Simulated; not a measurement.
Question: Monolayer Zr$_{2}$F$_{2}$N (M2XT2 MXene (fcc sites)-type, P-3m1 in the vacuum cell, 5 atoms) is relaxed with DFT-PBE with PAW potentials. What in-plane lattice and thickness result?

Answer: a = 3.297 Å; 4.98 Å between the outermost nuclei.

Electronic character: metallic. Work function: 3.59 eV. Gap with spin–orbit coupling: none. Highest zone-centre frequency: 605 cm⁻¹. Dynamical stability at Γ: no clearly imaginary mode.

The layer was typed in or built on a layer type; whether it exists free-standing was not checked. Symmetry was held in the PBE relaxation. The workflow began spin-polarised and lost its moments. As this level gives no gap, phonon frequencies hold no LO–TO term and depend on the k-mesh and smearing (Fermi–Dirac, 0.1 eV here). Scalar-relativistic: spin–orbit coupling is off unless named, which matters more the heavier the elements.

Potentials: the later of the program's two PAW sets.
